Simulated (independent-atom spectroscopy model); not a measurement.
**Electron backscattering and penetration of LaAl₂Zn₂**

Material: LaAl₂Zn₂, density 5.297 g/cm³ (from a cell in the Crystallography Open Database). Monte Carlo simulation with 6000 electron tracks, free-atom Dirac elastic cross sections and the Joy-Luo stopping power; no straggling, secondaries or channelling.

Beam tilt 70° from the normal.

```csv
beam (keV),backscatter coefficient,mean exit energy / beam energy,depth holding 99 % of tracks (nm),median deposition depth (nm),radius holding 90 % of exits (nm)
2,0.56,0.76,43,8.8,27
15,0.61,0.82,960,240,560
20,0.61,0.83,1500,390,910
```

Run: 0.90 s of CPU time on 1 thread of Intel(R) Xeon(R) Processor @ 2.60GHz (shared host), peak memory 0.87 GiB.
